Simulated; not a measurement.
Values for one crystal, relaxed and computed with PBEsol (plane waves, PAW); other levels are named.

| Quantity | Result |
|---|---|
| Volume per atom | 9.76 Å³ |
| Electronic character | metallic (no gap) |
| Density of states at the Fermi level | 0.98 states/eV per atom (mean over ±0.08 eV) |
| Zone-centre stability | no imaginary mode at Γ |
| Highest zone-centre frequency | 761 cm⁻¹ |
| Formation energy from the elements (no fitted shifts) | 0.34 eV/atom |

Pick the material that matches.
(A) Y2C, R-3m (Y on 6c, C on 3a)
(B) CoPdN2, R-3m (Co on 3b, Pd on 3a, N on 6c)
(C) CoAs, Pnma (Co on 4c, As on 4c)
(D) CoAs3, Im-3 (Co on 8c, As on 24g)

B, CoPdN2, R-3m (Co on 3b, Pd on 3a, N on 6c)

The start of the workflow was typed in or built on a structure type; neither database checked (COD, Materials Project) lists it. Whether it is the stable phase at ambient conditions was not checked. The PBEsol relaxation kept the symmetry of its start. The workflow began spin-polarised and lost its moments. Its formation energy is positive at this level, so the cell may be metastable or incomplete. As this level gives no gap, phonon frequencies hold no LO–TO term and depend on the k-mesh and smearing (Fermi–Dirac, 0.1 eV here). The references are the lowest solids computed at this level, not always the standard phases (solids in place of the gases). Scalar-relativistic: spin–orbit coupling is off unless named, which matters more the heavier the elements.

Potentials: the later of the program's two PAW sets.
